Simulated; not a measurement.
A run. Input:

Input:
```yaml
crystal:
  lattice:
    - [3.1646686311, 0.0, 0.0]
    - [-1.5823343156, 2.7406834291, 0.0]
    - [0.0, 0.0, 10.2833107687]
  atoms:
    - { symbol: Ga, position: [0.6666666667, 0.3333333333, 0.0028831667] }
    - { symbol: N, position: [0.6666666667, 0.3333333333, 0.1929243773] }
    - { symbol: Ga, position: [0.0, 0.0, 0.2554942368] }
    - { symbol: N, position: [0.0, 0.0, 0.4456014265] }
    - { symbol: Ga, position: [0.6666666667, 0.3333333333, 0.5085450123] }
    - { symbol: N, position: [0.6666666667, 0.3333333333, 0.6991070054] }
    - { symbol: Al, position: [0.0, 0.0, 0.7548736263] }
    - { symbol: N, position: [0.0, 0.0, 0.9392621486] }
kpoints:
  mp_grid: { grid: [8, 8, 3] }
hamiltonian:
  xc: pbesol
  pseudopotentials: { paw: { folder: ./paw }, kind: paw }
scf:
  occupations: { method: fixed }
phonons:
  method: dfpt
  response_accuracy: low
  qmesh: [4, 4, 1]
  interpolated_qmesh: [20, 20, 6]
  dielectric: true
  rigid_motions: translations
  temperatures: { t_max: 1000, t_step: 50 }
  qpath:
    path:
      - [[0.0, 0.0, 0.0], [0.5, 0.0, 0.0], [0.3333333333, 0.3333333333, 0.0], [0.0, 0.0, 0.0], [0.0, 0.0, 0.5], [0.5, 0.0, 0.5], [0.3333333333, 0.3333333333, 0.5], [0.0, 0.0, 0.5]]  # Γ-M-K-Γ-A-L-H-A
      - [[0.5, 0.0, 0.5], [0.5, 0.0, 0.0]]  # L-M
      - [[0.3333333333, 0.3333333333, 0.5], [0.3333333333, 0.3333333333, 0.0]]  # H-K
    npoints: 9
```

Output (shortened):

```
WARN phonons: the dynamical matrix that this run interpolates holds no multipole term above the dipole-dipole one, and a site of this crystal is no centre of …
Pseudopotential: Ga, paw, valence charge 13
Pseudopotential: N, paw, valence charge 5
Pseudopotential: Al, paw, valence charge 3
Functional definition: PBEsol
Crystal: 8 atoms, lattice volume = 89.191 Å³
Basis set: ecut = 420 eV, 1727 PW (Γ), exchange–correlation on 48×48×144 points (8 copies of the dense FFT grid, shifted against one another)
Bands: 39, of which v1, the nominal top of the filled ones, is band 31 counted from 1 (30 counted from 0)
Symmetry: 6 space group operations
k-points: 57 of 192 (irreducible under 2 space group operations, time reversal used)
SCF 1 converged in 14 iterations: F = -13274.472393 eV  dr2 = 2.01e-11
── the response to a field inside a basis, on 8×8×4 k-points: an SCF that follows is theirs, and a resumed run solves both again ──
Crystal: 8 atoms, lattice volume = 89.191 Å³
Bands: 32, of which v1, the nominal top of the filled ones, is band 31 counted from 1 (30 counted from 0)
k-points: 72 of 256 (irreducible under 2 space group operations, time reversal used)
SCF 1 converged in 5 iterations: F = -13274.380203 eV  dr2 = 1.07e-8
WARN: field response: ε∞ stands inside a basis, on 8×8×4 points …
SCF converged after 14 iterations
Free energy (F): -13274.472393 eV
Harris-Foulkes:  -13274.472393 eV  (|F-HF|=3.64e-12)
Internal energy: -13274.472393 eV  (E = F + TS)
E sigma→0 (E₀):  -13274.472393 eV
Fermi energy:    9.069154 eV
--- Per-component energies (eV) ---
  E_band       = -18.510836
  E_kinetic    = 877.465020
  E_local      = -5593.803908  (includes V_loc(G=0)·N_el)
  E_nonlocal   = -116.431735
  E_hartree    = 3322.519115
  E_xc         = -461.979511
  E_vxc        = -498.565733  (∫ρ·V_xc dr)
  E_paw        = -6821.008233  (= ΣΔE_a)
  E_vpaw       = -1332.215695  (= ΣTr[D̂ρ^β])
  E_aug_tail   = 0.002929  (compensation charges beyond the density's cutoff)
  E_ewald      = -4483.956541
  E_core_change = 2.720472  (= ΣΔE_core)
  E_smearing   =  0.000000  (= −TS)
  E_closure    = 0.000000  (closes the sum)
  Σ components = -13274.472393   (vs F -13274.472393, Δ=0.00e0)
--- Band table (eV; the first three rows and the last of 57) ---
  k-point 0: bands = ["-6.8370", "-6.2796", "-6.1573", "-5.5361", "-4.3415", "-4.3415", "-4.2852", "-4.2852", "-4.2288", "-4.2288", "-4.1916", "-4.0684", "-4.0684", "-3.9981", "-3.9981", "-3.9563", "-3.9436", "-3.9436", "-2.9168", "2.1057", "4.9601", …
  k-point 1: bands = ["-6.7681", "-6.4797", "-6.0373", "-5.5294", "-4.3415", "-4.3415", "-4.2851", "-4.2851", "-4.2553", "-4.2288", "-4.2288", "-4.0685", "-4.0685", "-3.9979", "-3.9979", "-3.9437", "-3.9437", "-3.7214", "-3.1313", "2.5505", "3.7923", …
  k-point 2: bands = ["-6.6793", "-6.1797", "-6.0588", "-5.4619", "-4.3146", "-4.3131", "-4.2706", "-4.2570", "-4.2195", "-4.1990", "-4.1456", "-4.0702", "-4.0698", "-4.0361", "-3.9986", "-3.9612", "-3.9424", "-3.8210", "-2.8087", "2.3335", "4.9263", …
  k-point 56: bands = ["-5.9124", "-5.8184", "-5.6015", "-4.9510", "-4.2760", "-4.2055", "-4.1768", "-4.1389", "-4.1092", "-4.0937", "-4.0738", "-4.0534", "-4.0233", "-3.9837", "-3.9546", "-3.5209", "-2.9084", "-2.5578", "-2.1691", "2.9874", "3.3121", …
--- Phonons (Γ-DFPT): 16 representative perturbations + reference, on 57 of 192 k-points (Σ response iterations 50) ---
  ASR residual: 2.976e-4 → 0.000e0 eV/Å²; symmetrization residual: 2.044e-4 eV/Å²
  ASR residual per site (eV/Å²): 2.77e-4 2.98e-4 1.49e-4 3.07e-5 1.04e-4 1.88e-4 1.41e-4 3.38e-5
  Γ frequencies (cm⁻¹): 0.00 0.00 0.00 106.44 106.44 117.47 117.47 173.12 173.12 231.46 264.61 393.45 547.43 550.86 550.86 555.88 555.88 561.70 561.70 622.13 622.13 682.85 706.15 756.23
  ε∞ (high-frequency dielectric tensor):
        5.452755     0.000000     0.000000
        0.000000     5.452755     0.000000
        0.000000     0.000000     5.619630
  ε⁰ (static dielectric tensor: ions relaxed, cell fixed):
        9.573642     0.000000     0.000000
        0.000000     9.573642     0.000000
        0.000000     0.000000    10.719866
  ε⁰ − ε∞ (ionic part):
        4.120887     0.000000     0.000000
        0.000000     4.120887     0.000000
        0.000000     0.000000     5.100237
  softest optical mode at Γ: 106.44 cm⁻¹; the repairs (sum rule, projections) moved no ω² at Γ by more than (10.05 cm⁻¹)²
  Born effective charges Z* (e; rows j = field, columns β = displacement):
    site 0:
         2.60818    0.00000    0.00000
         0.00000    2.60818    0.00000
         0.00000    0.00000    2.81939
    site 1:
        -2.59206    0.00000    0.00000
         0.00000   -2.59206    0.00000
         0.00000    0.00000   -2.61132
    site 2:
         2.60061    0.00000    0.00000
         0.00000    2.60061    0.00000
         0.00000    0.00000    2.59927
    site 3:
        -2.59936    0.00000    0.00000
         0.00000   -2.59936    0.00000
         0.00000    0.00000   -2.63030
    site 4:
         2.61122    0.00000    0.00000
         0.00000    2.61122    0.00000
         0.00000    0.00000    2.51422
    site 5:
        -2.48206    0.00000    0.00000
         0.00000   -2.48206    0.00000
         0.00000    0.00000   -2.86076
    site 6:
         2.50878    0.00000    0.00000
         0.00000    2.50878    0.00000
         0.00000    0.00000    2.97959
    site 7:
        -2.65532    0.00000    0.00000
         0.00000   -2.65532    0.00000
         0.00000    0.00000   -2.81010
  Z* charge neutrality: 2.277e-2 e pre-enforcement
  solved inside a basis spanned on kpoints, on 8×8×4 k-points, its susceptibility summed on 18×18×6: ε∞ is read to err by 2.3e-2, Z* by 2.9e-2 e (field_mesh …
  optical modes at Γ without the LO–TO term, one row a degenerate level:
      ω (cm⁻¹)  modes    IR ((D/Å)²/amu)
        106.44      2             0.0000
        117.47      2             0.0009
        173.12      2             0.0359
        231.46      1             0.0667
        264.61      1             0.0429
        393.45      1             1.9846
        547.43      1            57.2538
        550.86      2            42.4220
        555.88      2            35.6706
        561.70      2             0.3571
        622.13      2            33.6777
        682.85      1             0.0162
        706.15      1             0.0036
        756.23      1             4.2940
  optical modes at Γ + LO–TO along q̂ = [1.0000, 0.0000, 0.0000]:
      ω (cm⁻¹)  modes    IR ((D/Å)²/amu)
        106.44      1             0.0000
        106.44      1             0.0000
        117.47      1             0.0005
        117.47      1             0.0001
        173.12      1             0.0179
        173.24      1             0.0054
        231.46      1             0.0667
        264.61      1             0.0429
        393.45      1             1.9846
        547.43      1            57.2538
        550.86      1            21.2110
        553.51      1             0.0103
        555.88      1            17.8353
        561.66      1             0.0006
        561.70      1             0.1786
        597.09      1             1.5474
        622.13      1            16.8389
        682.85      1             0.0162
        706.15      1             0.0036
        756.23      1             4.2940
        763.25      1            54.5185
  optical modes at Γ + LO–TO along q̂ = [0.0000, 1.0000, 0.0000]:
      ω (cm⁻¹)  modes    IR ((D/Å)²/amu)
        106.44      1             0.0000
        106.44      1             0.0000
        117.47      1             0.0005
        117.47      1             0.0001
        173.12      1             0.0179
        173.24      1             0.0054
        231.46      1             0.0667
        264.61      1             0.0429
        393.45      1             1.9846
        547.43      1            57.2538
        550.86      1            21.2110
        553.51      1             0.0103
        555.88      1            17.8353
        561.66      1             0.0006
        561.70      1             0.1786
        597.09      1             1.5474
        622.13      1            16.8389
        682.85      1             0.0162
        706.15      1             0.0036
        756.23      1             4.2940
        763.25      1            54.5185
  optical modes at Γ + LO–TO along q̂ = [0.0000, 0.0000, 1.0000]:
      ω (cm⁻¹)  modes    IR ((D/Å)²/amu)
        106.44      2             0.0000
        117.47      2             0.0009
        173.12      2             0.0359
        231.75      1             0.0148
        264.77      1             0.0090
        397.32      1             0.2575
        550.86      2            42.4220
        555.88      2            35.6706
        561.70      2             0.3571
        622.13      2            33.6777
        682.69      1             0.1573
        705.34      1            10.7971
        707.15      1            13.4028
        800.29      1            39.0233
  non-analytic LO–TO correction: the dipole-dipole term of the run's Born effective charges and high-frequency dielectric tensor (where they are solved with …
--- Phonons (arbitrary-q DFPT): 4 irreducible q on the 4×4×1 mesh ---
  q = [0.0000, 0.0000, 0.0000] (star 1, of the zone-centre solve; hermiticity 8.52e-6, symmetrization 4.92e-6):  0.00 0.00 0.00 106.44 106.44 117.47 117.47 173.12 173.12 231.46 264.61 393.45 547.43 550.86 550.86 555.88 555.88 561.70 561.70 622.13 622.13 682.85 706.15 756.23
  q = [0.0000, 0.2500, 0.0000] (star 6, 24 solved perturbations on 108 of 192 k-point pairs; hermiticity 1.78e-6, symmetrization 6.97e-11): 109.10 119.73 148.24 160.00 177.00 184.58 214.87 237.28 249.08 279.97 346.93 380.54 554.09 565.33 573.87 584.96 591.60 …
  q = [0.0000, -0.5000, 0.0000] (star 3, 24 solved perturbations on 57 of 192 k-point pairs; hermiticity 1.27e-6, symmetrization 7.61e-11): 139.79 168.43 170.42 172.37 181.59 202.07 273.63 282.87 309.45 323.74 387.93 499.43 576.28 576.39 588.32 593.59 600.59 …
  q = [0.2500, 0.2500, 0.0000] (star 6, 16 solved perturbations in 2336 linear systems a pass and spin channel, the states on 192 of 192 k-point pairs; hermiticity 2.22e-6, symmetrization 1.24e-9): 160.70 164.66 192.20 195.27 215.33 222.16 260.40 282.25 …
  sum rule: each row above includes the acoustic sum rule's correction from the zone centre's row sums; it moved no ω² by more than (2.40 cm⁻¹)²
  mesh force constants: q→R imaginary residual 2.89e-18; ASR residual 2.976e-4 → 0.000e0 eV/Å²; symmetrization residual 1.421e-14 eV/Å²
  interpolated dispersion: 85 rows × 24 modes
  density of states and harmonic sums: on the 20×20×6 q-mesh, interpolated from the force constants of a 4×4×1 supercell (with the dipole–dipole term)
  largest difference from the sums on the solved wave vectors: F 3.67e-2 eV, S 5.30e-5 and C_V 1.58e-5 eV/K
  zero-point energy: 0.648478 eV/cell   skipped modes (ω ≤ 0): 3   left out of the sums: 5.21e-5 of the cell's modes …
```

Cost: around 60 core-minutes (rough) on shared cores.

Space group P3m1. The start of the workflow was typed in or built on a structure type; neither database checked (COD, Materials Project) lists it. Its standing as an ambient phase is unchecked. The PBEsol relaxation kept the symmetry of its start. Scalar-relativistic: spin–orbit coupling is off unless named, which matters more the heavier the elements.

Potentials: the earlier of the program's two PAW sets. The files were generated under PBE; for other functionals the program regenerates the frozen cores, and for LDA and PBEsol the local potential too.

The program is a plane-wave DFT code.
